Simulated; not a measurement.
Given:

C:
```
CELL_PARAMETERS angstrom
      0.00000     1.77276     1.77276
      1.77276     0.00000     1.77276
      1.77276     1.77276     0.00000
ATOMIC_POSITIONS crystal
  C  0.50000 0.50000 0.50000
  C  0.75000 0.75000 0.75000
```

This is the HSE06-relaxed structure.

Question: All from HSE06 (plane waves, PAW), unless another level is named. Predict the band gap.

Answer: 5.33 eV (indirect).

Question: Give the smallest direct gap on the standard path.

Answer: 7.03 eV.

Question: And the valence-band maximum?

Answer: at Γ.

Question: Predict the conduction-band minimum.

Answer: on the Γ–X line, 72 % of the way from Γ (6 equivalent valleys).

Space group Fd-3m (diamond). Symmetry was held in the HSE06 relaxation. The hybrid was solved on a coarse mesh, the path and, where they were found, the r²SCAN edge points; its band edges are the extreme levels among these.

Potentials: the later of the program's two PAW sets.
